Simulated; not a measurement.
MnCl2 in space group R-3m (No. 166; Mn on 3a, Cl on 6c) at seven volumes, r²SCAN+D4 (plane waves, PAW), shape and atoms relaxed at each. One row is withheld.

| V (Å³/atom) | P (GPa) | gap on the k-mesh (eV) |
|---|---|---|
| 20.843 | 2.88 | 2.52 |
| 21.530 | 1.63 | 2.63 |
| 22.217 | ? | ? |
| 22.904 | 0.00 | 2.79 |
| 23.592 | -0.49 | 2.85 |
| 24.279 | -0.73 | 2.89 |
| 24.966 | -0.87 | 2.91 |

Question: Fit the shown pressures and predict the withheld one.

Answer: P = (3/2)B₀(x^(7/2) − x^(5/2))[1 + (3/4)(B′ − 4)(x − 1)] with x = (V₀/V)^(2/3). Least squares on the six rows gives V₀ = 22.896 Å³/atom, B₀ = 18.4 GPa, B′ = 12.08. At V = 22.217, x = 1.0203 and P = 0.66 GPa. The run itself gave 0.68 GPa.

Question: Do the same for the gap.

Answer: A parabola in y = ln(V/V₀) gives E_g = 2.79 + (2.1)y + (-8)y² eV; at y = -0.0301 that is 2.72 eV. The run gave 2.72 eV.

The first step of the workflow began from a Materials Project structure, measured or hypothetical; the Crystallography Open Database files this formula in space group No. 166, but the cells were not matched. Its standing as an ambient phase is unchecked. The r²SCAN+D4 relaxation kept the symmetry of its start; whether a distortion lowers the energy is not shown. Magnetic state: ferromagnetic at every volume, which is not the ground state: on coarse meshes, three antiferromagnetic orders came out slightly lower in energy, with wider gaps (2.89 to 3.10 eV, against 2.77 eV for the ferromagnet). Other orbital occupations within this spin state were not tried. No Hubbard U is applied.

Potentials: the later of the program's two PAW sets.
